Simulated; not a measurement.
Generalised stacking fault of hypothetical PdGe (rock salt) on the {100} plane. The cell below holds the perfect crystal with the plane normal along z; tilting its third vector by the shift puts one fault into each cell, between planes 2.56 Å apart, at fixed cell height.

```
PdGe
1.0
    3.62623     0.00000     0.00000
    0.00000     3.62623     0.00000
    1.81311     1.81311     7.69239
Ge Pd
3 3
Direct
  0.00000   0.00000   0.83333
  0.33333   0.33333   0.16667
  0.66666   0.66667   0.50000
  0.50000   0.50000   0.83333
  0.83333   0.83333   0.16667
  0.16666   0.16667   0.50000
```

In-plane vectors a = (3.626, 0.000) Å, b = (0.000, 3.626) Å, area 13.15 Å². The shift is x·a + y·b, and the map repeats with period 1 in x and y. The shift is rigid: no atom relaxes. γ = [E(shift) − E(0)] / area.

Level of theory: PBEsol (plane waves to 420 eV, PAW, scalar-relativistic). k mesh 11×11×11 (Γ-centred), Fermi-Dirac smearing 0.05 eV. Energies are extrapolated to zero smearing. With partly filled bands, the k mesh leaves noise in γ, roughly 0.02 J/m² as judged from a few cases. Faults lie only 7.7 Å apart, and holding the cell height and the atoms raises γ above its relaxed value. PdGe is run without spin polarisation. PdGe was placed on the rocksalt prototype; in this space group it isn't among the measured cells at hand, so it is a hypothetical phase, unless it forms under other conditions; the measured ambient cells at hand have space group No. 62. PdGe was relaxed with its symmetry unable to fall. The zero of γ is zero shift.

| γ (J/m²) | x = 0.000 | x = 0.167 | x = 0.333 | x = 0.500 | x = 0.667 | x = 0.833 |
|---|---|---|---|---|---|---|
| y = 0.000 | 0.00 | -0.10 | (withheld) | -0.12 | (withheld) | -0.10 |
| y = 0.167 | -0.10 | (withheld) | -0.11 | -0.06 | -0.11 | (withheld) |
| y = 0.333 | (withheld) | -0.11 | -0.01 | 0.04 | -0.01 | -0.11 |
| y = 0.500 | -0.12 | -0.06 | 0.04 | 0.10 | 0.04 | -0.06 |
| y = 0.667 | (withheld) | -0.11 | -0.01 | 0.04 | -0.01 | -0.11 |
| y = 0.833 | -0.10 | (withheld) | -0.11 | -0.06 | -0.11 | (withheld) |

Question: Some entries are withheld; supply them.

Answer: 
- y = 0.000, x = 0.333: -0.15
- y = 0.000, x = 0.667: -0.15
- y = 0.167, x = 0.167: -0.13
- y = 0.167, x = 0.833: -0.13
- y = 0.333, x = 0.000: -0.15
- y = 0.667, x = 0.000: -0.15
- y = 0.833, x = 0.167: -0.13
- y = 0.833, x = 0.833: -0.13

(The slope of γ gives the shear force per area between the displaced halves; near zero shift its curvature is an elastic stiffness.)
